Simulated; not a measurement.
Relaxed-ion elastic tensor of NbIr (rock salt, space group No. 225) in GPa (Voigt order), the unnamed program at the PBEsol level (PAW); density 13.36 g/cm³, 17.71 Å³ per atom.

```
 361   149   149   0.0   0.0   0.0
 149   361   149   0.0   0.0   0.0
 149   149   361   0.0   0.0   0.0
 0.0   0.0   0.0  -8.7   0.0   0.0
 0.0   0.0   0.0   0.0  -8.7   0.0
 0.0   0.0   0.0   0.0   0.0  -8.7
```

**Question.** Is the crystal mechanically stable?

**Answer.** No: the smallest eigenvalue of C is -8.7 GPa.

Space group Fm-3m (rock salt). The start of the workflow was typed in or built on a structure type; neither database checked (COD, Materials Project) lists it. COD files the formula under space group No. 123, so this cell is another polymorph or a model. Whether it is the stable phase at ambient conditions was not checked. The PBEsol relaxation kept the symmetry of its start. At this level the phase is mechanically unstable. The run is not spin-polarised. As this level gives no gap, shear constants depend on the k-mesh and smearing (Fermi–Dirac, 0.1 eV here). Scalar-relativistic: spin–orbit coupling is off unless named, which matters more the heavier the elements.

Potentials: the earlier of the program's two PAW sets. The files were generated under PBE; for other functionals the program regenerates the frozen cores, and for LDA and PBEsol the local potential too.
